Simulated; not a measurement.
Values for one crystal, relaxed and computed with DFT-PBE with PAW potentials; other levels are named.

Volume per atom: 28.70 Å³
Electronic character: metallic (no gap)
Bulk modulus (Birch–Murnaghan fit): 465 kbar
Formation energy from the elements (no fitted shifts): -0.28 eV/atom
Pressure derivative B′: 5.0
Density of states at the Fermi level: 0.58 states/eV per atom (mean over ±0.08 eV)

Problem. Which of these materials gives this?
A. BiB, rock salt
B. CdTe, rock salt
C. Zr3Ge, Fm-3m (Ge on 4a, Zr on 4b, Zr on 8c)
D. HfC, rock salt

Solution. B, CdTe, rock salt

This is a known high-pressure phase of the composition, computed here at zero pressure and temperature. The cell was relaxed with PBE under the symmetry of its start; its stability against distortions is not shown here. The references are the lowest solids computed at this level, not always the standard phases. Scalar-relativistic: spin–orbit coupling is off unless named, which matters more the heavier the elements.

Potentials: the later of the program's two PAW sets.
